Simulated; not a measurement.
BaClF:
```yaml
crystal:
  lattice:
    - [4.40473, 0.00000, 0.00000]
    - [0.00000, 4.40473, 0.00000]
    - [0.00000, 0.00000, 7.24070]
  atoms:
    - { symbol: Ba, position: [0.00000, 0.50000, 0.79609] }
    - { symbol: Ba, position: [0.50000, 0.00000, 0.20391] }
    - { symbol: Cl, position: [0.50000, 0.00000, 0.64950] }
    - { symbol: Cl, position: [0.00000, 0.50000, 0.35050] }
    - { symbol: F, position: [0.00000, 0.00000, 0.00000] }
    - { symbol: F, position: [0.50000, 0.50000, 0.00000] }
```

DFT-r²SCAN with PAW potentials gives a gap of 5.95 eV without spin–orbit coupling, maximum at Γ, minimum at Γ.

**Question.** What happens when spin–orbit coupling is switched on?

**Answer.** The gap falls by 0.04 eV, to 5.91 eV; maximum at Γ, minimum at Γ.

**Question.** Give the electron effective mass with spin–orbit coupling.

**Answer.** 0.46, 0.46, 0.92 mₑ (principal values).

**Question.** Give the hole effective mass with spin–orbit coupling.

**Answer.** 0.87, 2.3, 2.3 mₑ (principal values).

Space group P4/nmm. The workflow started from a Materials Project entry (that database holds measured and hypothetical structures alike); the Crystallography Open Database files this formula in space group No. 129, but the cells were not matched. Whether it is the stable phase at ambient conditions was not checked. The cell was relaxed with r²SCAN under the symmetry of its start; its stability against distortions is not shown here.

Potentials: the later of the program's two PAW sets.
